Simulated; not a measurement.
**Several inputs for PbSe with Na replacing Pb**

Cell: a supercell of PbSe (rock salt type, Fm-3m) built from an entry of the Crystallography Open Database (COD), with all atoms left at the host's positions.

Space group Fm-3m (No. 225); a = 18.3639 Å.

```csv
site,Wyckoff,site symmetry,x,y,z
Na,4a,m-3m,0.0000,0.0000,0.0000
Pb2,48h,m.m2,0.1667,0.1667,0.0000
Pb5,32f,.3m,0.3333,0.1667,0.1667
Pb15,24e,4m.m,0.5000,0.5000,0.3333
Se28,32f,.3m,0.1667,0.1667,0.1667
Se30,24e,4m.m,0.5000,0.5000,0.1667
Se32,48i,m.m2,0.5000,0.3333,0.3333
Se41,4b,m-3m,0.5000,0.5000,0.5000
```

One atom of each set is listed; the run and its k-mesh use a cell of 54 atoms with edges of 12.99, 12.99, 12.99 Å.

Reference run. Method: Kohn–Sham DFT, PBE, plane waves and PAW, scalar-relativistic, 420 eV cutoff, Γ-centred 2×2×2 k-points, Fermi–Dirac smearing 0.01 eV, cell charge -1.

It gives V_zz (10²¹ V/m²) Se30 -7.96 (η 0.00), Pb15 -2.73 (η 0.00), among others. Each of these runs changes the input as listed (caps on SCF iterations aside):

A. output.forces: forces → Forces
B. kpoints.mp_grid.grid: [2, 2, 2] → [1, 1, 1]; scf.algorithm: not typed → direct_min

Problem. Which of these changes matter for the gradients?

Solution. 

| run | Se30 V_zz (η) | Pb15 V_zz (η) | largest change of a gradient tensor, all atoms | note |
| --- | --- | --- | --- | --- |
| A | – | – | – | refused: unknown field `Forces` |
| B | -12.56 (0.00) | 3.19 (0.00) | 5.92 | converged; mesh coarser than the reference's |

Run B moves a gradient tensor by up to 5.92, on Pb15 (V_zz from -2.73 to 3.19). Run A holds a misspelt key.

In run B the shift comes from kpoints.mp_grid.grid: the other keys steer the path to self-consistency or leave the density as it is.

On the reference run: The defect repeats with the cell of 54 atoms, so it feels its images: sites between two images don't show the values beside a lone defect, and zeros or small values of η there can come from the images' arrangement. A uniform background compensates the cell's charge. Spin–orbit coupling is left out, which by the program's warning shifts gradients at and beside heavy atoms such as Pb by some per cent, and by up to a factor of two. With a gap of 0.4 eV on this mesh, small gradients can still move by 0.1 × 10²¹ V/m² or more as the k-mesh gets denser. The neighbours have not yet relaxed around the defect (largest force 0.19 eV/Å), so a real crystal will differ.
